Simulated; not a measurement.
Consider the following.

AlP:
```yaml
crystal:
  lattice:
    - [3.82091, 0.00000, 0.00000]
    - [-1.91045, 3.30900, 0.00000]
    - [0.00000, 0.00000, 8.63292]
  atoms:
    - { symbol: Al, position: [0.00000, 0.49982, 0.66667] }
    - { symbol: Al, position: [0.50018, 0.50018, 0.00000] }
    - { symbol: Al, position: [0.49982, 0.00000, 0.33333] }
    - { symbol: P, position: [0.00000, 0.49989, 0.16667] }
    - { symbol: P, position: [0.50011, 0.50011, 0.50000] }
    - { symbol: P, position: [0.49989, 0.00000, 0.83333] }
```

This is the PBEsol-relaxed structure.

Problem. All from PBEsol in a plane-wave PAW code, unless another level is named. Give the electron effective mass.

Solution. 0.14, 0.40, 1.5 mₑ (principal values).

Problem. And the HSE06 gap on the PBEsol cell?

Solution. 1.57 eV.

Problem. Predict the smallest direct gap on the standard path.

Solution. 1.93 eV.

Problem. Predict the valence-band maximum.

Solution. at Γ.

Problem. And the weight of the valence-edge state by species (Voronoi cells)?

Solution. P 74 %, Al 26 %.

Space group P6_422. The start of the workflow was typed in or built on a structure type; neither database checked (COD, Materials Project) lists it. It is not the phase usual at ambient conditions (space group No. 216). The cell was relaxed with PBEsol under the symmetry of its start; of distortions, only those at the zone centre were tested. Point labels and valley counts follow the cell and symmetry of the run, lower than the named group.

Potentials: the earlier of the program's two PAW sets. The files were generated under PBE; for other functionals the program regenerates the frozen cores, and for LDA and PBEsol the local potential too.
